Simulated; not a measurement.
A starting guess for NbB:

```xyz
2
Lattice="2.9381 0.0000 0.0000 0.0000 2.9381 0.0000 0.0000 0.0000 2.9381" Properties=species:S:1:pos:R:3 pbc="T T T"
Nb     0.0000     0.0000     0.0000
B      1.4691     1.4691     1.4691
```

**Question.** What pressure does PBE in a plane-wave PAW code find here?

**Answer.** -12.1 GPa.

**Question.** Cell and atoms are relaxed under the start's symmetry. What changes?

**Answer.** The volume shrinks by 6.0 % and the energy changes by -30 meV/atom; space group Pm-3m. Structure at the end of this first relaxation, on a coarse k-mesh:
```xyz
2
Lattice="2.8782 0.0000 0.0000 0.0000 2.8782 0.0000 0.0000 0.0000 2.8782" Properties=species:S:1:pos:R:3 pbc="T T T"
Nb     0.0000     0.0000     0.0000
B      1.4391     1.4391     1.4391
```

A made-up cell: these elements were put on the sites of a structure type; neither database checked (COD, Materials Project) lists it. COD files the formula under space group No. 63. Whether it is the stable phase at ambient conditions was not checked. Symmetry was held in the PBE relaxation; its stability against distortions is not shown here. No spin polarisation was allowed.

Potentials: the earlier of the program's two PAW sets.
